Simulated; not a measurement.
Question: Each is relaxed and computed with DFT-r²SCAN with PAW potentials. Which is the only metal?
A) SiO2, P6_322 (Si on 4f, O on 6g, O on 2c)
B) NiO, nearly rock salt
C) Si3N4, I-43d (N on 16c, Si on 12b)
D) Si2Ni, fluorite or antifluorite type

Answer: D, Si2Ni, fluorite or antifluorite type. Si2Ni: metal; Si3N4: gap 4.74 eV (indirect); NiO: gap 2.37 eV (indirect); SiO2: gap 6.17 eV (indirect). Spin orders computed, not proven ground states: NiO, nearly rock salt antiferromagnetic. Not the usual ambient phase: Si3N4, I-43d (N on 16c, Si on 12b); SiO2, P6_322 (Si on 4f, O on 6g, O on 2c). Began spin-polarised and lost the moments: Si2Ni, fluorite or antifluorite type. All cells were relaxed under the symmetry of their starts (and spin orders); stability against distortions was not tested throughout. Cells of antiferromagnets are given as chemical subcells. No Hubbard U is applied.

Potentials: the later of the program's two PAW sets.
